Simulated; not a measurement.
FeS$_{2}$ in space group Pa-3 (No. 205; Fe on 4a, S on 8c) at seven volumes, the unnamed program at the HSE06 level (PAW), atoms relaxed at each in a fixed cubic cell. One row is withheld.

| V (Å³/atom) | P (GPa) | gap on the k-mesh (eV) |
|---|---|---|
| 12.087 | 15.95 | 2.34 |
| 12.486 | 9.61 | 2.46 |
| 12.884 | 4.35 | 2.58 |
| 13.283 | -0.01 | 2.70 |
| 13.681 | -3.63 | 2.82 |
| 14.080 | -6.62 | 2.94 |
| 14.478 | ? | ? |

**Question.** Fit the shown pressures and predict the withheld one.

**Answer.** Third-order Birch–Murnaghan: P = (3/2)B₀(x^(7/2) − x^(5/2))[1 + (3/4)(B′ − 4)(x − 1)] with x = (V₀/V)^(2/3). Least squares on the six rows gives V₀ = 13.282 Å³/atom, B₀ = 132.2 GPa, B′ = 5.23. At V = 14.478, x = 0.9441 and P = -9.10 GPa. The run itself gave -9.14 GPa.

**Question.** Do the same for the gap.

**Answer.** A parabola in y = ln(V/V₀) gives E_g = 2.70 + (4.0)y + (2)y² eV; at y = 0.0862 that is 3.06 eV. The run gave 3.04 eV.

The HSE06 relaxation kept the symmetry of its start. The workflow began spin-polarised and lost its moments.

Potentials: the later of the program's two PAW sets.
